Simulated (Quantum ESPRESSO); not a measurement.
pw.x input (Quantum ESPRESSO 7.5; PBE, PseudoDojo stringent norm-conserving files, scalar-relativistic):

```
&CONTROL
  calculation = 'scf'
  pseudo_dir = './pseudo'
  outdir = './out'
  tprnfor = .true.
  tstress = .true.
/
&SYSTEM
  ibrav = 0
  nat = 4
  ntyp = 4
  ecutwfc = 124.0
  ecutrho = 496.0
  occupations = 'smearing'
  smearing = 'fd'
  degauss = 0.002
  nbnd = 22
/
&ELECTRONS
  conv_thr = 4e-10
/
ATOMIC_SPECIES
H 1.0080 H.upf
Al 26.9815 Al.upf
Ge 72.6300 Ge.upf
Ba 137.3270 Ba.upf
CELL_PARAMETERS angstrom
  4.330161664209   0.000000000000   0.000000000000
 -2.165080832104   3.750030003698   0.000000000000
  0.000000000000   0.000000000000   5.080975226000
ATOMIC_POSITIONS crystal
H   0.000000000000   0.000000000000   0.979159304800
Al   0.000000000000   0.000000000000   0.636508466400
Ge   0.666666666667   0.333333333333   0.552402877200
Ba   0.333333333333   0.666666666667   0.097929351700
K_POINTS automatic
9 9 6 0 0 0
```

End of the output:

```

[...]
     the Fermi energy is     8.8668 ev
!    total energy              =    -621.24451618 Ry
     estimated scf accuracy    <          3.7E-10 Ry
     smearing contrib. (-TS)   =      -0.00000000 Ry
     internal energy E=F+TS    =    -621.24451618 Ry
     The total energy is F=E-TS. E is the sum of the following terms:
     one-electron contribution =    -581.19263559 Ry
     hartree contribution      =     289.01689754 Ry
     xc contribution           =     -71.21965554 Ry
     ewald contribution        =    -257.84912259 Ry
     convergence has been achieved in   9 iterations
     Forces acting on atoms (cartesian axes, Ry/au):
     atom    1 type  1   force =     0.00000000    0.00000000   -0.00195931
     atom    2 type  2   force =     0.00000000    0.00000000    0.00267961
     atom    3 type  3   force =     0.00000000    0.00000000   -0.00033354
     atom    4 type  4   force =     0.00000000    0.00000000   -0.00038676
     Total force =     0.003359     Total SCF correction =     0.000067
     Computing stress (Cartesian axis) and pressure
          total   stress  (Ry/bohr**3)                   (kbar)     P=       22.30
   0.00014977  -0.00000000   0.00000000           22.03       -0.00        0.00
  -0.00000000   0.00014977   0.00000000           -0.00       22.03        0.00
  -0.00000000  -0.00000000   0.00015520           -0.00       -0.00       22.83
```
In a gapped system the printed Fermi energy is only some level inside the gap.

Spin-orbit coupling is not included.

Geometry relaxed with PBEsol.
